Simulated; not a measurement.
LaGe$_{2}$Ru$_{2}$:
```xyz
5
Lattice="-2.1626 2.1626 5.0964 2.1626 -2.1626 5.0964 2.1626 2.1626 -5.0964" Properties=species:S:1:pos:R:3 pbc="T T T"
La     0.0000     0.0000     0.0000
Ge     0.0000     0.0000     6.4804
Ge     0.0000     0.0000     3.7124
Ru     2.1626     0.0000     2.5482
Ru     0.0000     2.1626     2.5482
```

Relaxed with PBE. Special points in fractions of this cell's reciprocal vectors: Γ (0.000, 0.000, 0.000); X (0.000, 0.000, 0.500); P (0.250, 0.250, 0.250); N (0.000, 0.500, 0.000); M (0.500, 0.500, -0.500); S (0.295, 0.705, -0.295); S0 (-0.295, 0.295, 0.295); R (-0.090, 0.090, 0.500); G (0.500, 0.500, -0.090).

### Question
List the band energies nearest the Fermi level at these points for PBE with spin–orbit coupling in a plane-wave PAW code.

### Answer
In eV from the Fermi level; about four levels below and three above (degenerate sets whole), none deeper than 8.9 eV; points with the same levels are listed once.

```json
[
 {"k": "Γ", "below": "-0.20 -0.20 -0.12 -0.12", "above": "1.05 1.05 1.72 1.72"},
 {"k": "X", "below": "-0.53 -0.53 -0.50 -0.50", "above": "0.11 0.11 1.44 1.44"},
 {"k": "P", "below": "-0.32 -0.32 -0.25 -0.25", "above": "1.48 1.48 1.51 1.51"},
 {"k": "N", "below": "-0.80 -0.80 -0.37 -0.37", "above": "0.91 0.91 1.78 1.78"},
 {"k": "M", "below": "-2.08 -2.08 -0.15 -0.15", "above": "0.32 0.32 0.41 0.41"},
 {"k": "S", "below": "-1.25 -1.25 -1.15 -1.15", "above": "1.04 1.04 1.13 1.13"},
 {"k": "R", "below": "-1.17 -1.17 -0.55 -0.55", "above": "0.09 0.09 0.19 0.19"}
]
```

Space group I4/mmm. The workflow started from a Materials Project entry (that database holds measured and hypothetical structures alike); the Crystallography Open Database copy checked does not list it. Whether it is the stable phase at ambient conditions was not checked. Symmetry was held in the PBE relaxation; of distortions, only those at the zone centre were tested. The run is not spin-polarised.

Potentials: the later of the program's two PAW sets.
